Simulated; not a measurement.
An input:

Input:
```yaml
crystal:
  lattice:
    - [-1.7027886542, 1.7027886542, 4.3549739607]
    - [1.7027886542, -1.7027886542, 4.3549739607]
    - [1.7027886542, 1.7027886542, -4.3549739607]
  atoms:
    - { symbol: Hf, position: [0.0, 0.0, 0.0] }
    - { symbol: Pd, position: [0.3386546858, 0.3386546858, 0.0] }
    - { symbol: Pd, position: [0.6613453142, 0.6613453142, 0.0] }
kpoints:
  mp_grid: { grid: [17, 17, 17] }
  band_path:
    path:
      - [[0.0, 0.0, 0.0], [0.0, 0.0, 0.5], [0.25, 0.25, 0.25], [0.0, 0.5, 0.0], [0.0, 0.0, 0.0], [0.5, 0.5, -0.5], [0.2882199733, 0.7117800267, -0.2882199733]]  # Γ-X-P-N-Γ-M-S
      - [[-0.2882199733, 0.2882199733, 0.2882199733], [0.0, 0.0, 0.0]]  # S_0-Γ
      - [[0.0, 0.0, 0.5], [-0.0764399465, 0.0764399465, 0.5]]  # X-R
      - [[0.5, 0.5, -0.0764399465], [0.5, 0.5, -0.5]]  # G-M
    npoints: 12
hamiltonian:
  xc: r2scan
  pseudopotentials: { kind: paw }
scf:
  n_extra_bands: 8
  convergence: { dr2_threshold: 0.0000000001 }
  occupations: { method: gaussian, width: 0.1 }
checkpoint: { write: metal.run }
output:
  forces: true
  stress: true
  eigenvalues: true
  cutoff_correction: 700 eV
  dos:
    e_range: [-15.0, 12.0]
    de: 0.05
    nscf_kmesh: { grid: [26, 26, 26] }
    projected: { site_lists: { cell: [Hf, Pd] } }
```

Q: How many symmetry operations and irreducible k-points will the run report?

A: 16 operations, 405 of 4913 k-points.

Q: With a cutoff of 500 eV, how many plane waves at Γ?

A: 1283.

It took about 6 core-minutes (a rough figure) on shared server cores.

Space group I4/mmm (MoSi2 or CaC2 type). The first step of the workflow began from a Materials Project structure, measured or hypothetical; the Crystallography Open Database copy checked does not list it. Whether it is the stable phase at ambient conditions was not checked. The cell was relaxed with r²SCAN under the symmetry of its start; its stability against distortions is not shown here. The run is not spin-polarised. Spin–orbit coupling is left out wherever it is not named.

Potentials: the later of the program's two PAW sets.

The program is a plane-wave DFT code.
